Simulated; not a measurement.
A distorted cell of YN (rock salt):

```xyz
4
Lattice="0.0000 4.9058 4.9058 2.4529 2.4529 4.9058 2.4529 2.4529 0.0000" Properties=species:S:1:pos:R:3 pbc="T T T"
Y      2.4529     2.4529     2.5029
Y      2.4529     4.9058     4.8558
N      0.0000     0.0000    -0.0305
N      2.4529     4.9058     2.4835
```

Calculation: PBE (plane waves to 420 eV, PAW, scalar-relativistic). k mesh 12×12×12 (Γ-centred), Fermi-Dirac smearing 0.05 eV. Stress and pressure are positive under compression. The relaxation of YN began in Pnma and ended in this group. YN is run without spin polarisation. YN was relaxed with its symmetry unable to fall.

What forces act on the atoms (eV/Å, Cartesian)?


```json
[
 {"atom": "Y1", "Fx": "0.000", "Fy": "0.000", "Fz": "-0.812"},
 {"atom": "Y2", "Fx": "0.000", "Fy": "0.000", "Fz": "0.812"},
 {"atom": "N3", "Fx": "0.000", "Fy": "0.000", "Fz": "0.087"},
 {"atom": "N4", "Fx": "0.000", "Fy": "0.000", "Fz": "-0.087"}
]
```

Give the stress tensor in GPa and the pressure.


```
   0.27     0.00     0.00
   0.00     0.27     0.00
   0.00     0.00     1.15
```
The pressure, a third of the trace, is 0.56 GPa.

(For displaced atoms, the force is minus the slope of the energy, and its curvature is a force constant, which sets phonon frequencies.)
